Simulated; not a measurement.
V₃Ge:
```
V3Ge
1.0
    4.73531     0.00000     0.00000
    0.00000     4.73531     0.00000
    0.00000     0.00000     4.73531
V Ge
6 2
Cartesian
  2.36766   1.18383   0.00000
  2.36766   3.55148   0.00000
  1.18383   0.00000   2.36766
  3.55148   0.00000   2.36766
  0.00000   2.36766   1.18383
  0.00000   2.36766   3.55148
  2.36766   2.36766   2.36766
  0.00000   0.00000   0.00000
```
The run started spin-polarised and ended ferromagnetic.

Relaxed with r²SCAN. Special points in fractions of this cell's reciprocal vectors: Γ (0.000, 0.000, 0.000); X (0.000, 0.500, 0.000); M (0.500, 0.500, 0.000); R (0.500, 0.500, 0.500).

Q: List the band energies nearest the Fermi level at these points for plane-wave PAW r²SCAN.

A: In eV from the Fermi level; about four levels below and three above (degenerate sets whole), none deeper than 8.9 eV; points with the same levels are listed once.

| k | below | above |
|---|---|---|
| Γ ↑ | -0.66 -0.66 -0.66 -0.19 -0.19 | 1.98 1.98 1.98 |
| X ↑ | -0.80 -0.80 -0.63 -0.63 | 1.17 1.17 1.87 1.87 |
| M ↑ | -0.99 -0.26 -0.06 -0.06 | 0.33 0.33 0.40 0.40 |
| R ↑ | -0.12 -0.12 -0.12 -0.12 -0.12 -0.12 | 0.15 0.15 0.15 0.15 |
| Γ ↓ | -1.02 -0.55 -0.55 -0.55 | 0.05 0.05 2.17 2.17 2.17 |
| X ↓ | -0.70 -0.70 -0.69 -0.69 -0.43 -0.43 | 1.38 1.38 2.05 2.05 |
| M ↓ | -1.61 -1.48 -0.80 -0.16 | 0.08 0.08 0.43 0.43 |
| R ↓ | -1.09 -1.09 -1.09 -1.09 -1.09 -1.09 | 0.06 0.06 0.06 0.06 0.06 0.06 |

Space group Pm-3n (A15 (Cr3Si type)). The workflow started from a Materials Project entry (that database holds measured and hypothetical structures alike); the Crystallography Open Database files this formula in space group No. 223, but the cells were not matched. Whether it is the stable phase at ambient conditions was not checked. Symmetry was held in the r²SCAN relaxation; its stability against distortions is not shown here. The final state is ferromagnetic, the only order run, not a proven ground state; real V₃Ge is a paramagnetic metal that superconducts at low temperature. The levels are from a 9×9×9 k-mesh, where the moment is 0.90 μB per cell; a 7×7×7 mesh on nearly the same cell gives 1.42 μB, so the splitting between ↑ and ↓ levels is not shown to be converged and is only rough. Other orbital occupations within this spin state were not tried. Spin–orbit coupling is left out wherever it is not named.

Potentials: the later of the program's two PAW sets.
